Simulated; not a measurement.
Relaxed candidate structures of PbO$_{2}$:

A. R32, hexagonal axes (No. 155), hR9; a = 9.8243 Å, b = 9.8243 Å, c = 9.5245 Å, α = 90.00°, β = 90.00°, γ = 120.00°; Pb 9e (0.784, 0.784, 0.500); O 9e (0.205, 0.205, 0.500); O 9d (0.000, 0.305, 0.000); non-magnetic

B. P4₂/nmc, origin choice 1 (No. 137), tP6; a = 3.7313 Å, b = 3.7313 Å, c = 5.6058 Å, α = 90.00°, β = 90.00°, γ = 90.00°; Pb 2a (0.000, 0.000, 0.000); O 4d (0.000, 0.500, 0.191); non-magnetic

C. I4/mmm (No. 139), tI6; a = 3.551 Å, b = 3.551 Å, c = 7.010 Å, α = 90.00°, β = 90.00°, γ = 90.00°; Pb 2a (0.000, 0.000, 0.000); O 4e (0.000, 0.000, 0.392); non-magnetic

D. P6/mmm (No. 191), hP3; a = 3.7548 Å, b = 3.7548 Å, c = 3.2620 Å, α = 90.00°, β = 90.00°, γ = 120.00°; O 2c (0.333, 0.667, 0.000); Pb 1b (0.000, 0.000, 0.500); non-magnetic

E. P4₂/mnm (No. 136), tP6, rutile type; a = b = 4.9985 Å, c = 3.4113 Å, α = β = γ = 90.00°; Pb 2a (0.000, 0.000, 0.000); O 4f (0.308, 0.308, 0.000); non-magnetic

Rank these by energy per atom (lowest first), as PBEsol (plane waves to 420 eV, PAW, scalar-relativistic) gives it.

E (reference, the lowest among the structures calculated here), B (+0.03 eV/atom), C and A (both +0.40 eV/atom, too close to order), D (+0.90 eV/atom)

Probably no minimum, since a slightly shaken restart fell lower: I4/mmm, tI6, non-magnetic (by 0.09 eV/atom, to P-1). 2 runs with a doubtful electronic state, a coarser numerical grid, an end not at rest or a source that can't be used are left out. 2 generated cells of layers, chains or molecules, poorly bound without dispersion, are left out. Each run could gain symmetry but not lose that of its start, so entries can be saddle points. From databases, or of a type measured for this composition: P4₂/mnm, tP6, rutile type, non-magnetic; the others are generated cells (placed on structure types, drawn at random, substituted or restacked) that were not matched to a known phase here. Each structure is listed in the lowest spin state found for it. Static energies at zero pressure. Each cell has its own k-point mesh; energy differences are given only to the digits this allows. No spin polarisation in the result. Spin-orbit coupling is missing; with elements this heavy it can move band edges by tenths of an eV or more. Gaps of cells over 8 atoms come from the SCF mesh and high-symmetry points alone.
